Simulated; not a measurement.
TaAs (NbAs type, space group I4_1md)

```
TaAs
1.0
   -1.73153     1.73153     5.86650
    1.73153    -1.73153     5.86650
    1.73153     1.73153    -5.86650
Ta As
2 2
Cartesian
  0.00000   0.00000  11.72265
  0.00000   1.73153   2.92290
  0.00000   0.00000   4.89128
  1.73153   0.00000   1.95803
```

In each cell atom 2 (Ta, nearest neighbour As at 2.622 Å; its periodic images, the nearest 3.46 Å away, move with it) moves by s·(1.000, 0.000, 0.000) (along Cartesian x), the rest being held.

These are PBE (plane waves to 420 eV, PAW, scalar-relativistic) values and carry that method's errors. k mesh 15×15×15 (Γ-centred), Fermi-Dirac smearing 0.05 eV. The energy includes the smearing's −TS. Compression counts positive. With partly filled bands, energies and forces of such displacements shift with the k mesh and the smearing. At this level the bands of TaAs touch or barely overlap. Spin-orbit coupling is left out, though Ta is heavy. TaAs is run without spin polarisation. TaAs was relaxed with its symmetry unable to fall. ΔE is measured from the undisplaced structure.

```tsv
s (Å)	P (GPa)	ΔE (meV/cell)
-0.790	[?]	[?]
-0.632	14.5	2411
-0.474	[?]	1352
-0.316	3.8	587
-0.158	1.0	[?]
0.000	0.0	0
0.158	1.0	[?]
0.316	3.8	587
0.474	[?]	1352
0.632	14.5	2411
0.790	[?]	[?]
```

### Question
Complete the blanks.

### Answer

- -0.790, P (GPa): 21.4
- -0.790, ΔE (meV/cell): 3674
- -0.474, P (GPa): 8.4
- -0.158, ΔE (meV/cell): 141
- 0.158, ΔE (meV/cell): 141
- 0.474, P (GPa): 8.4
- 0.790, P (GPa): 21.4
- 0.790, ΔE (meV/cell): 3674

(For displaced atoms, the force is minus the slope of the energy, and its curvature is a force constant, which sets phonon frequencies.)
